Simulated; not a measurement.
**How the vibrations of Cu change with volume**

All numbers below come from DFT PBEsol, scalar-relativistic, plane waves, PAW. Cutoff 420 eV, 18×18×10 k-points (Γ-centred), Fermi-Dirac smearing of 0.15 eV. No spin polarisation. Phonons by linear response, acoustic sum rule imposed.

Relaxed structure:
```cif
data_structure
_symmetry_space_group_name_H-M 'P6_3/mmc'
_symmetry_Int_Tables_number 194
_cell_length_a 2.5173
_cell_length_b 2.5173
_cell_length_c 4.1292
_cell_angle_alpha 90.000
_cell_angle_beta 90.000
_cell_angle_gamma 120.000
_cell_volume 22.66
loop_
_atom_site_label
_atom_site_type_symbol
_atom_site_symmetry_multiplicity
_atom_site_Wyckoff_symbol
_atom_site_fract_x
_atom_site_fract_y
_atom_site_fract_z
_atom_site_occupancy
Cu1 Cu 2 c 0.33333 0.66667 0.25000 1
```

In a metal, frequencies depend on the k mesh and the smearing, soft modes most.

Cells at 0.98 and 1.02 times the equilibrium volume were relaxed in shape and atoms as far as symmetry leaves them free; γ = −d ln ν / d ln V, modes matched by rank.

Problem. Give the optical frequencies at Γ (cm⁻¹) at the three volumes and the mode Grüneisen parameters.

Solution.
```
0.98 V    V  1.02 V     γ  degeneracy
   116  112     108  1.75           2
   273  260     248  2.36           1
```

Problem. What pressures hold the two strained cells, and what bulk modulus follows?

Solution. 3.54 GPa at 0.98 V and -3.14 GPa at 1.02 V, so B = −dP/d ln V ≈ 167 GPa.

This form isn't the element's structure at ambient conditions.

Cost: 6 runs of about 5.9 core-minutes in all, on Arm Neoverse V1 (shared hosts).